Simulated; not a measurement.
SrAg$_{2}$Ge$_{2}$ in space group I4/mmm (No. 139; Ge on 4e, Ag on 4d, Sr on 2a) at seven volumes, DFT-PBEsol with PAW potentials, shape and atoms relaxed at each. One row is withheld.

```
V (Å³/atom)  P (GPa)
-----------  -------
18.962          8.54
19.587          5.18
20.212             ?
20.838          0.00
21.463         -1.98
22.088         -3.64
22.713         -5.03
```

**Question.** Fit the shown pressures and predict the withheld one.

**Answer.** P = (3/2)B₀(x^(7/2) − x^(5/2))[1 + (3/4)(B′ − 4)(x − 1)] with x = (V₀/V)^(2/3). Least squares on the six rows gives V₀ = 20.838 Å³/atom, B₀ = 71.9 GPa, B′ = 4.86. At V = 20.212, x = 1.0205 and P = 2.36 GPa. The run itself gave 2.36 GPa.

The workflow started from an entry of the Crystallography Open Database (COD). Whether it is the stable phase at ambient conditions was not checked. Symmetry was held in the PBEsol relaxation; its stability against distortions is not shown here. The run is not spin-polarised.

Potentials: the later of the program's two PAW sets.
